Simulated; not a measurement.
Na6ZnGa2: settings compared

input.yaml:

```yaml
crystal:
  lattice:
    - [0.0, 5.321312, 0.0]
    - [4.898586, -2.660656, 0.0]
    - [1.271493, 0.0, -8.967615]
  atoms:
    - { symbol: Ga, position: [0.14474, 0.28948, 0.75097] }
    - { symbol: Ga, position: [0.85526, 0.71052, 0.24903] }
    - { symbol: Zn, position: [0.0, 0.0, 0.0] }
    - { symbol: Na, position: [0.4703, 0.9406, 0.7247] }
    - { symbol: Na, position: [0.5297, 0.0594, 0.2753] }
    - { symbol: Na, position: [0.2926, 0.5852, 0.0705] }
    - { symbol: Na, position: [0.7074, 0.4148, 0.9295] }
    - { symbol: Na, position: [0.1736, 0.3472, 0.4092] }
    - { symbol: Na, position: [0.8264, 0.6528, 0.5908] }
  symmetry: { tolerance: 0.0003 }
kpoints:
  mp_grid: { grid: [4, 4, 2], shift: [0, 0, 0] }
magnetization:
  spin_polarized: false
scf:
  occupations: { method: fermi_dirac, width: 0.0234 }
hamiltonian:
  pseudopotentials: { kind: paw }
  xc: pbe
basis:
  ecutwfc: 420
output:
  forces: true
  stress: true
  eigenvalues: true
```

Launch command:

```bash
dft run input.yaml --threads 1 --pin off --max-ram 2560MiB --backend cpu --events-out ev --progress --plain --runs-dir out
```

Origin of the cell: a known structure type with other elements, at an estimated volume, so it need not be a known compound.

Output of this run (shortened):

```
Pseudopotentials: kind: paw
Pseudopotential: Ga, paw, valence charge 13, recommended cutoff 420 eV (normal), Ga.paw
Pseudopotential: Zn, paw, valence charge 12, recommended cutoff 420 eV (normal), Zn.paw
Pseudopotential: Na, paw, valence charge 9, recommended cutoff 420 eV (normal), Na.paw
Functional definition: PBE
  exchange = pbe_x(kappa = kappa, mu = beta*pi^2/3)
  correlation = pbe_c(beta = beta)
Crystal: 9 atoms, lattice volume = 233.758 Å³
Basis set: ecut = 420 eV, 4579 PW (Γ), exchange–correlation on 72×80×128 points (8 copies of the dense FFT grid, shifted against one another)
Bands: 56, of which v1, the nominal top of the filled ones, is band 46 counted from 1 (45 counted from 0)
Symmetry: 4 space group operations
Space group: C2/m (ITA 12), of the structure as read, at distance tolerance 1.8e-3 Å
[… 7 lines left out …]
Initial density: superposition of atomic densities (neutral atoms: chi_scale 0, normalization atom), corrected by the library's trained network
Functional: x = pbe(κ = 0.804, μ = 0.219515), c = pbe(β = 0.066725)
SCF iter   1: F=—  HF=-19803.565345 eV  Δρ=1.58e-3  dr2=2.56e-2  defer=7
SCF iter   2: F=—  HF=-19803.557840 eV  Δρ=8.97e-4  dr2=4.78e-3  defer=34
SCF iter   3: F=—  HF=-19803.557125 eV  Δρ=5.25e-4  dr2=1.32e-3  defer=20
SCF iter   4: F=—  HF=-19803.557038 eV  Δρ=3.31e-4  dr2=2.02e-4  defer=20
SCF iter   5: F=—  HF=-19803.556978 eV  Δρ=9.16e-5  dr2=3.19e-5  defer=20
SCF iter   6: F=—  HF=-19803.557025 eV  Δρ=3.39e-5  dr2=4.67e-6  defer=20
SCF iter   7: F=—  HF=-19803.557025 eV  Δρ=1.54e-5  dr2=6.17e-7  defer=20
SCF iter   8: F=—  HF=-19803.557025 eV  Δρ=6.54e-6  dr2=8.03e-8
SCF iter   9: F=-19803.557025 eV  HF=-19803.557025 eV  Δρ=1.50e-6  dr2=1.06e-8
SCF 1 converged in 9 iterations: F = -19803.557025 eV  dr2 = 1.06e-8
SCF converged after 9 iterations
Free energy (F): -19803.557025 eV
Harris-Foulkes:  -19803.557025 eV  (|F-HF|=6.97e-9)
Internal energy: -19803.546339 eV  (E = F + TS)
E sigma→0 (E₀):  -19803.551682 eV
Entropy (-TS):   -0.010685 eV (-1.187 meV/atom)
Fermi energy:    3.932877 eV
--- Per-component energies (eV) ---
  E_band       = -1541.749282
  E_kinetic    = 1083.592205
  E_local      = -14582.336056  (includes V_loc(G=0)·N_el)
  E_nonlocal   = 2143.881892
  E_hartree    = 5858.996590
  E_xc         = -508.003597
  E_vxc        = -466.246544  (∫ρ·V_xc dr)
  E_paw        = -7372.718506  (= ΣΔE_a)
  E_vpaw       = -1438.631349  (= ΣTr[D̂ρ^β])
  E_aug_tail   = -0.000779  (compensation charges beyond the density's cutoff)
  E_ewald      = -6426.958089
  E_smearing   = -0.010685  (= −TS)
  Σ components = -19803.557025   (vs F -19803.557025, Δ=0.00e0)
--- Forces (eV/Å), atoms counted from 1 ---
  atom   1  Ga    -0.045127     0.000000     0.130189
  atom   2  Ga     0.045127     0.000000    -0.130189
  atom   3  Zn     0.000000     0.000000     0.000000
  atom   4  Na    -0.016232     0.000000     0.073289
  atom   5  Na     0.016232     0.000000    -0.073289
  atom   6  Na     0.101664     0.000000     0.052592
  atom   7  Na    -0.101664     0.000000    -0.052592
  atom   8  Na     0.036149     0.000000    -0.145024
  atom   9  Na    -0.036149     0.000000     0.145024
  max |Σ_I F_I| component: 0.00e0 eV/Å
--- Stress (GPa, compression-positive) ---
        0.331045       0.000000       0.020654
        0.000000       0.176721       0.000000
        0.020654       0.000000       1.717411
  P = ⅓ Tr σ = 0.7417 GPa (7.417 kbar)
```

The same input was run again with these changes:

1. `scf.algorithm` default → direct_min; `magnetization` { spin_polarized: false } → { spin_polarized: true } (starts: ferro); typed moments: Ga1 1, Ga2 3, Zn3 1, Na4 3, Na5 2, Na6 1, Na7 2, Na8 1, Na9 2
2. `basis.ecutwfc` 420 → "22.0 Ry"
3. `basis.xc_grid` default → 2; `accuracy` default → high
4. `hamiltonian.xc` pbe → b3-lyp; `scf.max_iter` default → 60

```tsv
run	end	SCF iterations	P (GPa)	max force component (eV/Å)	moment (μB)	ΔE(σ→0) (meV/atom)
base	converged	9	0.74	0.145	–	0
1	converged	13	0.74	0.145	0.00	0.00
2	converged	8	0.78	0.159	–	71.14
3	converged	12	0.74	0.145	–	0.00
4	input refused	0	–	–	–	–
```

Energies are compared only where functional, datasets, charge and starting cell are the same.

Not properties of the system: run 2 (too coarse or loose: `basis.ecutwfc` = "22.0 Ry").

Caveats of the base run: the k mesh is coarse if the cell is a metal.

Run 1: a starting moment was lost.
Run 2: the cutoff lies below the datasets' advice.

The base run ran for 13 s of wall time on 1 CPU thread(s) of a shared host, from the program's own first density.
